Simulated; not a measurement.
One crystal and one scan (energy against volume) at two levels, PBE (plane waves to 420 eV, PAW, scalar-relativistic) and PBEsol (plane waves to 420 eV, PAW, scalar-relativistic), each from its own relaxed cell and on its own mesh.

The crystal is hypothetical SnO2 (space group P4_2/nmc); the cell is scaled evenly about its relaxed volume V₀.

Energies are smeared free energies. SnO2 was placed on the given prototype; in this space group it isn't among the measured cells at hand, so it is a hypothetical phase, unless it forms under other conditions; the measured ambient cells at hand have space group No. 136. SnO2 was relaxed with its symmetry unable to fall. With the shape held, the modulus is that of even scaling; a crystal free to change shape is softer. Both scans cover V/V₀ from 0.840 to 1.160.

```json
[
 {"quantity": "Lattice constant a (Å)", "run 1": "3.558", "run 2": "3.593"},
 {"quantity": "Lattice constant c (Å)", "run 1": "5.403", "run 2": "5.532"},
 {"quantity": "Relaxed volume (Å³/atom)", "run 1": "11.40", "run 2": "11.90"},
 {"quantity": "Band gap of the relaxed cell, no spin-orbit coupling (eV)", "run 1": "0.93", "run 2": "0.79"},
 {"quantity": "Pressure at the smallest volume (GPa)", "run 1": "45.6", "run 2": "40.0"},
 {"quantity": "Energy cost of the largest compression (meV/atom)", "run 1": "219.9", "run 2": "200.9"},
 {"quantity": "Energy cost of the largest expansion (meV/atom)", "run 1": "117.1", "run 2": "106.2"},
 {"quantity": "Bulk modulus at fixed cell shape B₀ (third-order Birch-Murnaghan fit) (GPa)", "run 1": "171.8", "run 2": "149.7"},
 {"quantity": "Pressure for 5 % compression (fit) (GPa)", "run 1": "10.0", "run 2": "8.7"}
]
```

Question: Which run is which level?

Answer: Run 2 is PBE, run 1 is PBEsol. PBE gives the higher value for: lattice constant a; lattice constant c; relaxed volume. PBE gives the lower value for: band gap of the relaxed cell, no spin-orbit coupling; pressure at the smallest volume; energy cost of the largest compression; energy cost of the largest expansion; bulk modulus at fixed cell shape B₀; pressure for 5 % compression. Neither level is exact: the differences show how much the result hangs on the functional.

(Under strain, the slope of the energy per volume gives the stress and its curvature an elastic modulus.)
